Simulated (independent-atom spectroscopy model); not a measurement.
**X-ray reflectivity of PbS / Si**

Simulated: specular X-ray reflectivity by Parratt recursion with Névot-Croce roughness and Henke factors; no beam divergence or background; θ is the grazing angle of incidence, not 2θ. Photon energy 6930.3 eV; layers from the top.

| layer | density (g/cm³) | thickness (nm) | roughness of its top (nm) |
| --- | --- | --- | --- |
| PbS | 6.52 | 8.18 | 0.86 |
| Si | 2.33 | substrate | 0.82 |

```csv
θ (°),log₁₀ R
0.1,-0.03
0.15,-0.05
0.2,-0.07
0.25,-0.12
0.3,-0.27
0.35,-0.41
0.4,-0.59
0.45,-0.80
0.5,-1.06
0.55,-1.37
0.6,-1.75
0.65,-2.20
0.7,-2.75
0.75,-3.11
0.8,-2.98
0.85,-2.82
0.9,-2.76
0.95,-2.78
1,-2.87
1.05,-3.01
1.1,-3.21
1.15,-3.47
1.2,-3.81
1.25,-4.26
1.3,-4.75
1.35,-4.81
1.4,-4.56
1.45,-4.41
1.5,-4.35
1.55,-4.37
1.6,-4.45
1.65,-4.58
1.7,-4.78
1.75,-5.03
1.8,-5.37
1.85,-5.83
1.9,-6.42
1.95,-6.60
2,-6.27
2.05,-6.07
2.1,-6.00
2.15,-6.00
2.2,-6.08
2.25,-6.21
2.3,-6.40
2.35,-6.65
2.4,-6.98
2.45,-7.43
2.5,-8.10
2.55,-8.76
```

The reflectivity stays below one half from 0.35° on. Away from its ends the grid shows 3 minima deeper than 0.02 in log₁₀ R, and log₁₀ R is -8.8 at 2.55°.
